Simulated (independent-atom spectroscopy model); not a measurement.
Angle-resolved photoemission from 3.3 nm MoS₂ on GaN

Calculated: angle-resolved photoelectron peak ratio of a uniform film on a substrate, with effective attenuation lengths from TPP-2M inelastic mean free paths (nominal band gaps) corrected for elastic scattering by the single-scattering albedo, Dirac-Hartree-Slater cross sections, magic-angle geometry in the dipole approximation. Angles are from the surface normal. Film MoS₂ (4.8 g/cm³) on GaN (6.15 g/cm³), photon energy 9251.7 eV, peaks S 1s (film) and Ga 2s (substrate).

Attenuation lengths: 8.87 nm for the film peak in the film, 10.2 nm for the substrate peak in the film and 9.61 nm in the substrate.

The ratio is R = R∞·[1 − exp(−d/(L_f cos θ))]/exp(−d/(L_s cos θ)), with L_f and L_s the first two lengths and R∞ = 1.054 the ratio of the bulk signals, which holds the third.

| emission angle (°) | film/substrate ratio |
| --- | --- |
| 0 | 0.452 |
| 10 | 0.461 |
| 20 | 0.486 |
| 30 | 0.535 |
| 40 | 0.618 |
| 45 | 0.681 |
| 50 | 0.766 |
| 55 | 0.884 |
